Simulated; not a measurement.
The relaxed structure here is a generated cell of Au: the first start was made by a random draw of sites in a space group, and the end was not matched to a known phase here, so it may be hypothetical. Known forms of Au include space group No. 225.

A relaxed structure of Au. Space group P4/mmm (No. 123). These are PBE (plane waves to 420 eV, PAW, scalar-relativistic) values and carry that method's errors.

```cif
data_Au4
_chemical_formula_sum 'Au4'
_space_group_name_H-M_alt 'P4/mmm'
_space_group_IT_number 123
_space_group_name_Hall '-P 4 2'
_cell_length_a 2.79944
_cell_length_b 2.79944
_cell_length_c 9.95247
_cell_angle_alpha 90.000
_cell_angle_beta 90.000
_cell_angle_gamma 90.000
loop_
_atom_site_label
_atom_site_type_symbol
_atom_site_symmetry_multiplicity
_atom_site_Wyckoff_symbol
_atom_site_fract_x
_atom_site_fract_y
_atom_site_fract_z
_atom_site_occupancy
Au1 Au 2 h 0.50000 0.50000 0.27433 1
Au2 Au 1 b 0.00000 0.00000 0.50000 1
Au3 Au 1 c 0.50000 0.50000 0.00000 1
```

| Property | Value |
|---|---|
| Volume per atom | 19.50 Å³ |
| Density | 16.77 g/cm³ |
| Band gap | zero (metallic) |
| Density of states at the Fermi level | about 0.30 states/eV/atom (0.05 eV Fermi–Dirac broadening, 17×17×5 k-mesh) |
| Shortest distances | Au–Au 2.73 Å |
| k-mesh | 17×17×5 |

Band energies at high-symmetry points (eV from the Fermi level; labels of this space group; no spin-orbit coupling), from −5 eV up to 2.3 eV:

```csv
point,energies
Γ,-4.22 -3.66 -3.66 -3.50 -2.67 -2.67 -2.50 -2.50 -2.26 -1.85 -1.73 -1.57 -1.57 -1.49 -0.16
X,-4.95 -4.89 -4.82 -3.73 -3.67 -3.55 -3.14 -3.00 -2.78 -2.72 -2.48 -2.24 -2.22 -2.11 -1.74 0.12 0.42 0.63 1.72 1.98 2.22
M,-4.95 -4.39 -4.39 -4.17 -4.10 -4.10 -3.10 -2.45 -2.31 -2.31 -1.08 -0.92 -0.81 -0.80 -0.48
Z,-3.93 -3.60 -3.60 -3.01 -3.01 -2.46 -2.26 -2.08 -1.90 -1.90 -1.89 -1.89 -1.86 -1.72 -1.50
R,-4.95 -4.85 -4.42 -4.15 -4.11 -3.75 -3.56 -3.12 -2.74 -2.54 -2.45 -2.25 -2.23 -1.63 -0.91 -0.53 0.21 0.75 1.67 2.24
A,-4.89 -4.86 -4.86 -4.55 -3.26 -3.26 -2.83 -2.83 -2.51 -2.45 -1.20 -1.08 -0.80 -0.80 -0.48
```

No spin polarisation in the result.

The run could not lower the symmetry of its start; a shaken copy of this end point relaxes with PBE to Fm-3m (No. 225), 0.11 eV/atom lower.
